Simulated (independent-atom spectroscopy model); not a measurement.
Photoelectron survey of V₃PN

Material: V₃PN, density 5.958 g/cm³ (from a DFT-relaxed cell). Simulated without chemical shifts from Dirac-Slater cross sections, dipole angular factors and TPP-2M paths; analyser transmission is flat. The TPP-2M gap parameter is set to 0, which shortens the paths if the solid is an insulator. The tabulated P 2p energy lies about 5 eV above that of elemental phosphorus, near the values of phosphates. Listed are full shells bound by more than 14 eV, with kinetic energy above 150 eV and area above 1 % of the strongest (a doublet is listed only if both partners pass the cuts on binding and kinetic energy, and then whole if its stronger partner passes 1 %); Auger lines and the 2s levels of N, O and F are left out, and shallow levels are bands in real solids.

Conditions: photon energy 1486.7 eV, 54.7° between source and analyser.

Peaks as binding energy (eV) (assignment, relative intensity): 37.2 (V 3p, 21.5), 66.3 (V 3s, 11.5), 135.3 (P 2p3/2, 5.4), 136.2 (P 2p1/2, 2.8), 189.3 (P 2s, 7.9), 401.6 (N 1s, 10.5), 512.1 (V 2p3/2, 100.0), 519.8 (V 2p1/2, 51.4), 626.7 (V 2s, 53.0).
